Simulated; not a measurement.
## Screening candidate structures of VPdCl4

All numbers below come from DFT PBE, scalar-relativistic, plane waves, PAW. Each cell gets a short relaxation within its symmetry: 420 eV, a coarse mesh through Γ, smearing of 0.15 eV, at most 16 steps to 0.08 eV/Å and 0.8 GPa. Magnetic atoms start with parallel moments. Energies are free energies per atom, good to about 0.1 eV/atom between metallic cells, end volumes are rough, and groups of ends are read at 0.1 Å.

The candidates are structure types from databases with the species swapped and random cells on Wyckoff sites, with guessed sizes. Not shown: 3 further candidates, unfinished, in doubt or set aside.

```tsv
#	made from	sites	V start (Å³/atom)
1	random sites (F-43m)	V 4c; Pd 4b; Cl 16e	22.8
2	SrEuC4 cell (Cmmm)	V 2a; Pd 2c; Cl 4i, 4j	23.6
3	random sites (Cmmm)	V 2a; Pd 2b; Cl 2c, 4e, 2d	28.5
4	random sites (P-6m2)	V 1e; Pd 1c; Cl 1f, 2g, 1b	24.7
5	random sites (P4/mmm)	V 1c; Pd 1b; Cl 4l	29.3
6	random sites (P4/mmm)	V 1c; Pd 1a; Cl 2h, 2f	25.1
7	random sites (P-3m1)	V 1a; Pd 1b; Cl 2d, 2c	23.4
8	random sites (P4/mmm)	V 1c; Pd 1a; Cl 4l	24.6
9	NaBH4 cell (F-43m)	V 4a; Pd 4b; Cl 16e	22.3
10	AgClO4 cell (I-42m)	V 2a; Pd 2b; Cl 8i	22.8
11	random sites (P-6m2)	V 1a; Pd 1c; Cl 2i, 2g	28.4
12	HfTaB4 cell (P6/mmm)	V 1b; Pd 1a; Cl 4h	20.2
13	random sites (P4mm)	V 1b; Pd 1b; Cl 1a, 2c, 1b	26.7
14	random sites (P6/mmm)	V 1a; Pd 1b; Cl 2e, 2d	26.6
15	NdAlCo4 cell (P-6m2)	V 1a; Pd 1e; Cl 1c, 3k	24.6
16	random sites (P-3m1)	V 1b; Pd 1a; Cl 2d, 2c	25.5
17	random sites (F-43m)	V 4a; Pd 4c; Cl 16e	26.2
18	random sites (P4mm)	V 1b; Pd 1b; Cl 4e	26.9
19	MnCoSn4 cell (I422)	V 2b; Pd 2a; Cl 8j	20.6
20	MgCu4Sn cell (F-43m)	V 4c; Pd 4a; Cl 16e	21.7
```

Question: What does the screen give?

Answer: The lowest end has space group I-42m (No. 121) and 28.1 Å³/atom; only candidate 10 reaches it. The lowest start before relaxing, candidate 19, ends 0.43 eV/atom higher, so unrelaxed energies would have misled.

| # | E start (eV/atom) | E end (eV/atom) | end group | V end (Å³/atom) | finished | same end as |
| --- | --- | --- | --- | --- | --- | --- |
| 10 | 2.18 | 0.00 | I-42m | 28.1 | yes | - |
| 3 | 0.95 | 0.13 | Cmmm | 20.9 | yes | - |
| 6 | 1.01 | 0.15 | P4/mmm | 33.4 | yes | - |
| 16 | 1.47 | 0.36 | P-3m1 | 27.0 | yes | - |
| 7 | 1.09 | 0.36 | P-3m1 | 26.9 | yes | 16 |
| 19 | 0.62 | 0.43 | I422 | 19.4 | yes | - |
| 13 | 2.39 | 0.48 | P4mm | 29.5 | yes | - |
| 15 | 1.31 | 0.59 | P-6m2 | 29.9 | stopped early | - |
| 2 | 6.25 | 0.65 | Cmmm | 28.4 | yes | - |
| 14 | 1.24 | 0.75 | P6/mmm | 34.1 | yes | - |
| 11 | 1.10 | 0.78 | P-6m2 | 27.8 | yes | - |
| 4 | 1.94 | 0.98 | P-6m2 | 28.7 | yes | - |
| 8 | 4.15 | 1.12 | P4/mmm | 31.8 | yes | - |
| 9 | 6.86 | 1.24 | F-43m | 36.9 | yes | - |
| 12 | 2.10 | 1.24 | P6/mmm | 20.0 | yes | - |
| 5 | 3.27 | 1.44 | P4/mmm | 23.8 | stopped early | - |
| 18 | 3.02 | 1.53 | P4/mmm | 32.4 | yes | - |
| 20 | 1.61 | 1.61 | F-43m | 21.7 | yes | - |
| 1 | 2.68 | 1.61 | F-43m | 21.5 | yes | 20 |
| 17 | 1.67 | 1.61 | F-43m | 21.4 | yes | 20 |

Energies count from the lowest end; groups are read at 0.1 Å. Cells stopped early, at the step cap or the time limit, are upper bounds. Ends are matched loosely, so a merged end can be a slightly distorted copy, and ends listed apart can be strained forms of one structure.

Weakly bound directions are ill-defined at this level, which has no dispersion term (I-42m, P4/mmm), and this can change margins and order among such cells. No Hubbard U is applied to the 3d shell of V. Other magnetic orders may lie lower. The runs shown took about 36 CPU minutes on Arm Neoverse V1, a shared host. Some candidate types were left out of the draw beforehand, so a known form may be missing.
